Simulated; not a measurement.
ZrSiO$_{4}$:
```
CELL_PARAMETERS angstrom
     -3.31180     3.31180     2.99435
      3.31180    -3.31180     2.99435
      3.31180     3.31180    -2.99435
ATOMIC_POSITIONS crystal
  Zr 0.75000 0.25000 0.50000
  Zr 0.00000 0.00000 0.00000
  Si 0.25000 0.75000 0.50000
  Si 0.50000 0.50000 0.00000
  O  0.13687 0.32090 0.81597
  O  0.07090 0.75493 0.68403
  O  0.50493 0.32090 0.18403
  O  0.07090 0.38687 0.31597
  O  0.61313 0.92910 0.68403
  O  0.67910 0.86313 0.18403
  O  0.24507 0.92910 0.31597
  O  0.67910 0.49507 0.81597
```

Relaxed with r²SCAN.

Map the electron localisation function on the plane through (0.750, 0.250, 0.500) spanned by u = [1, 1, 0] and v = [1, 0, 1] in lattice vectors, from r²SCAN in a plane-wave PAW code.

x is the fraction of u, y of v (the angle between them is 90°; rows are the nearest grid lines); atoms in the plane: Zr at (0.00, 0.00), Zr at (0.75, 0.50), Si at (0.50, 0.00), Si at (0.25, 0.50), O at (0.07, 0.32), O at (0.07, 0.68), O at (0.68, 0.18), O at (0.68, 0.82).
```
| .#@%:   .... .#. ....   :%@#. |
|.=%@#:   ....  :..-==-:. :#@%=.|
|@@@#:     ...  :*@@@@@@%+.:#@@@|
|##+:      ....:+%@@@%%@@%-.:+##|
|:=+**=:      .-*%@%+:-#@@*.  .:|
|%@@@@%+:      :+%@@#++%@@+. .+%|
|@%##@@%*-.     :+#@@@@@%+. :#@@|
|%+:=#@%#=.      :+#%%%*=.  -%@%|
|@*:=%@@%=.       .:--:..   -%@@|
|@@%@@@@*:.....     :*%@@%#-.=%@|
|%%%@@@*:  ....    :*@@@@@@#:.+%|
|..:::. --  ....  .+@@+  +@@+. .|
|..:::. --  ....  .+@@+  +@@+. .|
|%%%@@@*:  ....    :*@@@@@@#::+%|
|@@%@@@@*:.....     :*%@@%#-.=%@|
|@*:=%@@%=.       .:--:..   -%@@|
|%+:=#@%#=.      :+#%%%*=.  -%@%|
|@%##@@%*-.     :+#@@@@@%+. :#@@|
|%@@@@%+:      :+%@@#++%@@+. .+%|
|:=+**=:      .-*%@%+:-#@@*.  .:|
|##+:      ....:+%@@@%%@@%-.:+##|
|@@@#:    ....  :*@@@@@@%+.:#@@@|
|.=%@#:   .... .:..-==-:. :#@%=.|
| .#@%:   .... .#. ....   :%@#. |
```
Scale: ten equal steps from 0.018 (start of ' ') to 0.855 (end of '@'), in the order ' .:-=+*#%@'; x runs from 0.000 to 1.00, y from 0.000 (bottom) to 1.00 (top).

The density is the valence pseudo-density with augmentation charge, so density and ELF within about 1 Å of a nucleus are not all-electron values.

Space group I4_1/amd. The cell was relaxed with r²SCAN under the symmetry of its start; of distortions, only those at the zone centre were tested. No spin polarisation was allowed.

Potentials: the later of the program's two PAW sets.
